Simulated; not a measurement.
Question: Each is relaxed and computed with an electronic-structure code at the r²SCAN level (PAW). Which is the only one with a gap?
(A) EuAgSb, P6_3/mmc (Eu on 2a, Ag on 2d, Sb on 2c)
(B) SbAs, rock salt
(C) AgCl, rock salt
(D) WC, rock salt

Answer: C, AgCl, rock salt. AgCl: gap 1.48 eV (indirect); SbAs: metal; WC: metal; EuAgSb: metal. The 4f shell is in the valence, and the state reached may lie above the lowest one. Spin orders computed, not proven ground states: EuAgSb, P6_3/mmc (Eu on 2a, Ag on 2d, Sb on 2c) ferromagnetic. Not the usual ambient phase: WC, rock salt. Standing as an ambient phase not checked: SbAs, rock salt; EuAgSb, P6_3/mmc (Eu on 2a, Ag on 2d, Sb on 2c). Unstable at this level: SbAs, rock salt. All cells were relaxed under the symmetry of their starts (and spin orders); stability against distortions was not tested throughout. Rows with no word on spin ran without spin polarisation. No Hubbard U is applied. Scalar-relativistic: spin–orbit coupling is off unless named, which matters more the heavier the elements.

Potentials: the later of the program's two PAW sets.
